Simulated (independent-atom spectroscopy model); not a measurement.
Model calculation of the angle-resolved photoelectron peak ratio of a uniform film on a substrate, with effective attenuation lengths from TPP-2M inelastic mean free paths (nominal band gaps) corrected for elastic scattering by the single-scattering albedo, Dirac-Hartree-Slater cross sections, magic-angle geometry in the dipole approximation. Angles are from the surface normal. Film SiO₂ (1.99 g/cm³) on MgO (3.58 g/cm³), photon energy 9251.7 eV, peaks Si 1s (film) and Mg 1s (substrate).

Attenuation lengths: 15.7 nm for the film peak in the film, 16.6 nm for the substrate peak in the film and 12.8 nm in the substrate.

**Question.** The model is R = R∞·[1 − exp(−d/(L_f cos θ))]/exp(−d/(L_s cos θ)), with L_f and L_s the lengths of the film and substrate peaks in the film, and R∞ = 0.8471 the ratio of the two bulk signals. How thick is the film?

| emission angle (°) | film/substrate ratio |
| --- | --- |
| 0 | 0.133 |
| 10 | 0.135 |
| 20 | 0.142 |
| 30 | 0.155 |
| 40 | 0.177 |
| 45 | 0.193 |
| 50 | 0.215 |
| 55 | 0.244 |

**Answer.** d = 2.3 nm. At normal emission 1 − exp(−d/L_f) = 0.137 and exp(−d/L_s) = 0.871, which gives R ≈ 0.133.
